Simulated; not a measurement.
Q: Free-standing sheets of Y2CF2, M2XT2 MXene (fcc sites)-type layer and VAs4Si2, MA2Z4 (prismatic core, outer Z over the empty site)-type layer are relaxed with DFT-PBE with PAW potentials. Aligned at the vacuum level, what band offsets and what type of junction result?

A: Y2CF2: VBM -4.27, CBM -3.13 eV; VAs4Si2: VBM -4.98, CBM -4.78 eV. Valence offset 0.71 eV (Y2CF2 higher), conduction offset 1.65 eV (VAs4Si2 lower): type III (broken gap).

Mismatch of the primitive lattice constants: 3.574 against 3.642 Å, 1.9 %.

Natural alignment of Kohn–Sham levels: no interface dipole, strain or quasiparticle shift.

Spin orders computed, not proven ground states: VAs4Si2, MA2Z4 (prismatic core, outer Z over the empty site)-type layer ferromagnetic. All cells were relaxed under the symmetry of their starts (and spin orders); stability against distortions was not tested throughout. Rows with no word on spin ran without spin polarisation. Scalar-relativistic: spin–orbit coupling is off unless named, which matters more the heavier the elements. Constructed layers (a layer type filled with these elements): Y2CF2, M2XT2 MXene (fcc sites)-type layer; VAs4Si2, MA2Z4 (prismatic core, outer Z over the empty site)-type layer.

Potentials: the later of the program's two PAW sets.
